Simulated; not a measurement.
Here is the system:

LiCl:
```
CELL_PARAMETERS angstrom
      0.00000     2.57497     2.57497
      2.57497     0.00000     2.57497
      2.57497     2.57497     0.00000
ATOMIC_POSITIONS crystal
  Li 0.00000 0.00000 0.00000
  Cl 0.50000 0.50000 0.50000
```

This is the PBE-relaxed structure.

Question: All from PBE in a plane-wave PAW code, unless another level is named. Estimate the electron effective mass.

Answer: 0.47 mₑ (isotropic).

Question: What about the formation energy from the elements (no fitted shifts)?

Answer: -1.82 eV/atom.

Question: Predict the band gap.

Answer: 6.26 eV (smallest direct gap 6.26 eV).

Space group Fm-3m (rock salt). Symmetry was held in the PBE relaxation; phonons on a q-mesh show no instability. The references are the lowest solids computed at this level, not always the standard phases (solids in place of the gases).

Potentials: the later of the program's two PAW sets.
